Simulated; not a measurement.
## Calculated with an electronic-structure code: PaBr$_{3}$O, relaxation

Run with:

```bash
dft run input.yaml --threads 2 --pin off --max-ram 2560MiB --backend cpu --events-out ev --progress --plain --runs-dir out
```

input.yaml:

```yaml
crystal:
  lattice:
    - [0.0, 3.838153, 0.0]
    - [8.383752, -1.919077, 0.0]
    - [3.715503, 0.0, -8.476221]
  atoms:
    - { symbol: O, position: [0.731, 0.462, 0.579] }
    - { symbol: O, position: [0.269, 0.538, 0.421] }
    - { symbol: Pa, position: [0.196, 0.392, 0.6849] }
    - { symbol: Pa, position: [0.804, 0.608, 0.3151] }
    - { symbol: Br, position: [0.33, 0.66, 0.7505] }
    - { symbol: Br, position: [0.67, 0.34, 0.2495] }
    - { symbol: Br, position: [0.6169, 0.2338, 0.9341] }
    - { symbol: Br, position: [0.3831, 0.7662, 0.0659] }
    - { symbol: Br, position: [0.0479, 0.0958, 0.6497] }
    - { symbol: Br, position: [0.9521, 0.9042, 0.3503] }
  symmetry: { tolerance: 0.0003 }
kpoints:
  mp_grid: { grid: [6, 6, 2], shift: [0, 0, 0] }
magnetization:
  spin_polarized: false
scf:
  occupations: { method: fermi_dirac, width: 0.0809 }
  lower_state_search: "off"
hamiltonian:
  pseudopotentials: { kind: paw }
  xc: r2scan
  hubbard:
    projectors: all-electron-ortho-atomic
    sites: [{ species: Pa, l: f, u_eff: 3.6 }]
basis:
  ecutwfc: 500
  fft_grid_basis: typed
relax:
  max_steps: 40
  cell: { p_target: 0.0 }
output:
  forces: true
  stress: true
  eigenvalues: true
  populations: true
  elf: true
  write_potential: true
  volumetric_format: npy
  dos:
    e_range: [-12, 8]
    de: 0.05
    projected: { site_lists: { Br: [Br], O: [O], Pa: [Pa] } }
  bader: false
checkpoint:
  read: saved_state
```

Origin of the cell: a database entry, scaled a little.

The saved state is a converged single point of the same cell.

Steps («new basis» is an SCF on plane waves selected anew at the same cell):

```tsv
step	ΔF (meV/atom)	max force component (eV/Å)	P (GPa)	volume (Å³)	SCF iterations	step was
1	0.0	1.629	8.70	272.75	11	accepted
2	-62.5	1.093	-2.20	302.09	9	accepted
3	-84.4	0.403	-0.02	309.04	8	accepted
4	-87.8	0.115	0.36	312.06	7	accepted
5	-88.6	0.287	-0.38	316.30	8	accepted
6	-89.8	0.144	0.01	314.93	7	accepted
7	-90.2	0.011	0.01	315.46	7	accepted
8	-90.2	0.004	0.00	315.50	9	accepted
9	-90.4	0.037	-0.09	315.08	12	accepted
10	-90.1	0.098	-0.11	313.50	9	rejected
11	-90.5	0.055	0.13	314.16	12	accepted
12	-90.6	0.014	0.01	313.77	8	accepted
13	-90.6	0.056	-0.15	312.94	9	accepted
14	-90.7	0.082	-0.03	312.87	7	accepted
15	-91.2	0.008	0.01	311.52	7	accepted
16	-91.7	0.100	-0.24	309.28	12	accepted
17	-91.5	0.079	-0.09	307.90	8	rejected
18	-91.7	0.095	0.12	309.63	11	accepted
19	-92.0	0.039	0.03	309.59	7	accepted
20	-92.0	0.018	0.00	309.30	6	accepted
21	-92.0	0.010	-0.01	309.43	7	accepted
22	-92.0	0.000	0.00	309.34	6	accepted
23	-92.8	0.002	0.01	309.34	7	new basis
```

Before:

Space group C2/m (No. 12); the run's cell has a = 3.838 Å, b = 8.601 Å, c = 9.255 Å, α = 66.96°, β = 90.00°, γ = 102.89°. Shortest distances: O–Pa 2.13 Å, O–O 2.34 Å, Br–Pa 2.55 Å, Br–O 3.07 Å, Br–Br 3.38 Å.

The relaxed structure.

Space group C2/m (No. 12); the run's cell has a = 4.033 Å, b = 8.963 Å, c = 10.014 Å, α = 62.09°, β = 90.00°, γ = 103.00°. Shortest distances: O–Pa 2.20 Å, O–O 2.48 Å, Br–Pa 2.67 Å, Br–O 3.06 Å.

```
CELL_PARAMETERS angstrom
0.00000 4.03284 0.00000
8.72092 -2.01642 -0.46570
4.33576 0.00000 -9.02721
ATOMIC_POSITIONS crystal
O 0.73341 0.46682 0.58115
O 0.26659 0.53318 0.41885
Pa 0.21428 0.42855 0.68041
Pa 0.78572 0.57145 0.31959
Br 0.37580 0.75159 0.64514
Br 0.62420 0.24841 0.35486
Br 0.66722 0.33444 0.92539
Br 0.33278 0.66556 0.07461
Br 0.04733 0.09466 0.74299
Br 0.95267 0.90534 0.25701
```

```yaml
Free_energy_lowered_by: 92.8 meV/atom
Volume_change: 13.42 %
Final_pressure: 0.01 GPa
Relaxation_steps_listed: 23
Gap_on_the_mesh: 2.48 eV
```

Caveats: no spin-orbit coupling, though heavy elements are present; the relaxation held the start's symmetry, so the end may be a saddle point.

The run took 16 min on 2 threads of Arm Neoverse V1, on a shared host, peak memory 1.9 GiB, from a saved density.
